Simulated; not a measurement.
La$_{5}$Si$_{3}$ in space group I4/mcm (No. 140; La on 16l, La on 4c, Si on 8h, Si on 4a) at seven volumes, PBEsol in a plane-wave PAW code, shape and atoms relaxed at each. One row is withheld.

```tsv
V (Å³/atom)	P (GPa)
24.192	6.81
24.989	4.17
25.787	1.92
26.584	0.00
27.382	?
28.179	-2.97
28.977	-4.09
```

### Question
Fit the shown pressures and predict the withheld one.

### Answer
Third-order Birch–Murnaghan: P = (3/2)B₀(x^(7/2) − x^(5/2))[1 + (3/4)(B′ − 4)(x − 1)] with x = (V₀/V)^(2/3). Least squares on the six rows gives V₀ = 26.589 Å³/atom, B₀ = 58.09 GPa, B′ = 4.58. At V = 27.382, x = 0.9806 and P = -1.60 GPa. The run itself gave -1.63 GPa.

The first step of the workflow began from a Materials Project structure, measured or hypothetical; the Crystallography Open Database files this formula in space group No. 140, but the cells were not matched. Whether it is the stable phase at ambient conditions was not checked. The cell was relaxed with PBEsol under the symmetry of its start; its stability against distortions is not shown here. The workflow began spin-polarised and lost its moments. Scalar-relativistic: spin–orbit coupling is off unless named, which matters more the heavier the elements.

Potentials: the later of the program's two PAW sets.
